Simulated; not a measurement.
An input:

Input:
```yaml
crystal:
  lattice:
    - [6.0892950954, 2.0293705004, 0.0]
    - [-6.0892950954, 2.0293705004, 0.0]
    - [-1.3571869371, 0.0, 5.0225642186]
  atoms:
    - { symbol: Ni, position: [0.0, 0.0, 0.0] }
    - { symbol: Ni, position: [0.7844989962, 0.2155010038, 0.6639004651] }
    - { symbol: Ni, position: [0.2155010038, 0.7844989962, 0.3360995349] }
    - { symbol: Sn, position: [0.572633853, 0.427366147, 0.3140153221] }
    - { symbol: Sn, position: [0.427366147, 0.572633853, 0.6859846779] }
    - { symbol: Sn, position: [0.8278226839, 0.1721773161, 0.1875093455] }
    - { symbol: Sn, position: [0.1721773161, 0.8278226839, 0.8124906545] }
kpoints:
  mp_grid: { grid: [11, 11, 8] }
  band_path:
    path:
      - [[0.0, 0.0, 0.0], [0.2797944623, 0.2797944623, 0.0]]  # Γ-C
      - [[-0.2797944623, 0.7202055377, 0.0], [-0.5, 0.5, 0.0], [0.0, 0.0, 0.0], [-0.5, 0.5, 0.5], [-0.2616010424, 0.7383989576, 0.5]]  # C_2-Y_2-Γ-M_2-D
      - [[0.2616010424, 0.2616010424, 0.5], [0.0, 0.0, 0.5], [0.0, 0.0, 0.0]]  # D_2-A-Γ
      - [[0.0, 0.5, 0.5], [0.0, 0.0, 0.0], [0.0, 0.5, 0.0]]  # L_2-Γ-V_2
    npoints: 12
hamiltonian:
  xc: r2scan
  pseudopotentials: { kind: paw }
scf:
  n_extra_bands: 14
  convergence: { dr2_threshold: 0.0000000001 }
  occupations: { method: gaussian, width: 0.1 }
checkpoint: { write: metal.run }
output:
  forces: true
  stress: true
  eigenvalues: true
  cutoff_correction: 700 eV
  dos:
    e_range: [-15.0, 12.0]
    de: 0.05
    nscf_kmesh: { grid: [16, 16, 13] }
    projected: { site_lists: { cell: [Ni, Sn] } }
```

Q: How many symmetry operations and irreducible k-points will the run report?

A: 4 operations, 270 of 968 k-points.

Q: With a cutoff of 500 eV, how many plane waves at Γ?

A: 3161.

It took very roughly 10 core-minutes on shared server cores.

Space group C2/m. The workflow started from a Materials Project entry (that database holds measured and hypothetical structures alike); the Crystallography Open Database files this formula in space group No. 12, but the cells were not matched. Whether it is the stable phase at ambient conditions was not checked. Symmetry was held in the r²SCAN relaxation; its stability against distortions is not shown here. No spin polarisation was allowed. Scalar-relativistic: spin–orbit coupling is off unless named, which matters more the heavier the elements.

Potentials: the later of the program's two PAW sets.

The program is a plane-wave DFT code.
